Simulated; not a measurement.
PaGe in the CsCl-type structure

Level of theory: DFT, r²SCAN, scalar-relativistic, collinear spin; plane waves to 500 eV with PAW datasets, 10×10×10 k-mesh, Gaussian smearing of 0.05 eV; PAW files: the program's generated set soft_2.

```
Pa Ge
1.0
     3.53331    0.00000    0.00000
     0.00000    3.53331    0.00000
     0.00000    0.00000    3.53331
Pa Ge
1 1
Direct
  0.00000 0.00000 0.00000
  0.50000 0.50000 0.50000
```

The structure was built from a prototype; whether the compound forms in it isn't claimed.

Magnetic state: ferromagnetic, site spin moments Pa 0.65 μB.

The run above is the reference. The same cell was run again with other input settings; several of them aren't fit for production, so the rows show the settings' effect and aren't properties of the material.

```tsv
keys changed	outcome	ΔE (meV/atom)	P (GPa)	gap on the mesh (eV)	cell moment (μB)	largest force component (eV/Å)	SCF iterations	rough core-seconds	new warnings
none (reference)	converged	0.0	0.1	metal	1.01	0.000	–	–	–
kpoints.mp_grid.grid: [10, 10, 10] → [5, 5, 5]	converged	-7.4	0.3	metal	1.30	0.000	16	7	–
accuracy: "medium"	converged	0.0	0.1	metal	1.01	0.000	20	29	–
scf.eigensolver.kind: "davidson"	converged	0.0	0.1	metal	1.01	0.000	18	30	–
```

These changes also left energy (to 0.1 meV/atom), pressure, gap, moment and forces as in the reference: scf.algorithm: "direct_min"; scf.mixing.algorithm: "msr1"; scf.mixing.beta: 0.05; scf.mixing.preconditioner: "none".

ΔE is the energy with the smearing extrapolated to zero. It is left out where the change alters the Hamiltonian or the spin treatment. The varied runs start from atomic densities (corrected by the program's trained start where that serves), with the default search for lower states unless a row changes it, while the reference went on from a saved state, so a magnet may end in another state whatever the setting.

What happens with these changes: scf.initial_density.chi_scale: 0.1; kpoints.mp_grid.grid: [10, 10, 10] → [7, 7, 7]; scf.eigensolver.kind: "davidson"?

outcome converged, ΔE (meV/atom) 1.5, P (GPa) 0.0, gap on the mesh (eV) metal, cell moment (μB) 1.09, largest force component (eV/Å) 0.000, SCF iterations 20, rough core-seconds 14.

2 further runs (cut off, refused for memory, with changed atoms or starts, or in doubt) are left out.

Of the reference: Scalar-relativistic only: spin–orbit splittings of the heavy atoms' levels are missing. The run wasn't fully tested for a lower electronic state. Site moments are of spin, integrated over atomic spheres.

Hardware for the timed runs behind this: 2 threads of Arm Neoverse V2. The hosts were shared with other jobs. The program was a development build.
